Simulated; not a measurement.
The slice is one period of a {100} plane through atoms; its size isn't given.

Computed with PBE (plane waves to 420 eV, PAW, scalar-relativistic). Near the nuclei the fields are pseudised (PAW); where an atom keeps semicore shells as valence, they peak there.

```
|999999886655554433332222222222333344555566889999|
|999988776655554433332222222222333344555566778899|
|888877665555444433332222222222333344445555667788|
|666666555544443333222222112222223333444455556666|
|555555554444443333222211111122223333444444555555|
|555555444444333322221111111111222233334444445555|
|444444443333332222111111111111112222333333444444|
|443333333333222211111100000011111122223333333333|
|333333332222221111110000000000111111222222333333|
|332222222222111111000000000000001111112222222222|
|222222222211111100000000000000000011111122222222|
|222222221111111100000000000000000011111111222222|
|222222222211111100000000000000000011111122222222|
|332222222222111111000000000000001111112222222222|
|333333332222221111110000000000111111222222333333|
|443333333333222211111100000011111122223333333333|
|444444443333332222111111111111112222333333444444|
|555555444444333322221111111111222233334444445555|
|555555554444443333222211111122223333444444555555|
|666666555544443333222222112222223333444455556666|
|888877665555444433332222222222333344445555667788|
|999988776655554433332222222222333344555566778899|
|999999886655554433332222222222333344555566889999|
|999999886655554444333322222233334444555566889999|
```
Scale: ten equal steps from -2.15 (start of '0') to 1.24 (end of '9'), in the order '0123456789'. Values: log₁₀ of the valence density in e/Å³. The map has 24 points along u (two characters each, u = 0 at the left) and 24 along v (v = 0 in the bottom row). The scale is logarithmic, as a density can span decades between atoms and voids.

```
|xxxxxx33557788999977442211224477999988775533xxxx|
|xxxx114466779999997744221122447799999977664411xx|
|223344556688999988663311111133668899998866554433|
|555566667788999988552211001122558899998877666655|
|777777889999998866442211001122446688999999887777|
|888899999999887755331100000011335577889999999988|
|999999999988775533220000000000223355778899999999|
|999999888866553322110000000000112233556688889999|
|777777665544332211000000000000001122334455667777|
|444444332222110000000000000000000000112222334444|
|222222111111000000000000000000000000001111112222|
|111111110000000000000000000000000000000000111111|
|222222111111000000000000000000000000001111112222|
|444444332222110000000000000000000000112222334444|
|777777665544332211000000000000001122334455667777|
|999999888866553322110000000000112233556688889999|
|999999999988775533220000000000223355778899999999|
|888899999999887755331100000011335577889999999988|
|777777889999998866442211001122446688999999887777|
|555566667788999988552211001122558899998877666655|
|223344556688999988663311111133668899998866554433|
|xxxx114466779999997744221122447799999977664411xx|
|xxxxxx33557788999977442211224477999988775533xxxx|
|xxxxxx22557788999977442211224477999988775522xxxx|
```
Scale: ten equal steps from 0.01 (start of '0') to 0.75 (end of '9'), in the order '0123456789'. Values: electron localisation function (ELF). The map has 24 points along u (two characters each, u = 0 at the left) and 24 along v (v = 0 in the bottom row). Points within 0.5 Å of a nucleus are blanked (x), as the pseudised field means little there.

Question: Which relaxed crystal do these maps come from?
A) ZnSe (zinc blende)
B) MgTe (zinc blende)
C) AlP (zinc blende)

Answer: B, MgTe (zinc blende). Atoms on the slice: Te at (0.00, 0.00)

All were relaxed with their symmetry unable to fall. Spin-orbit coupling is left out. This structure of MgTe comes from the Materials Project and wasn't matched to a measured cell, so whether it has been observed is unchecked; the measured ambient cells at hand have space group No. 186.
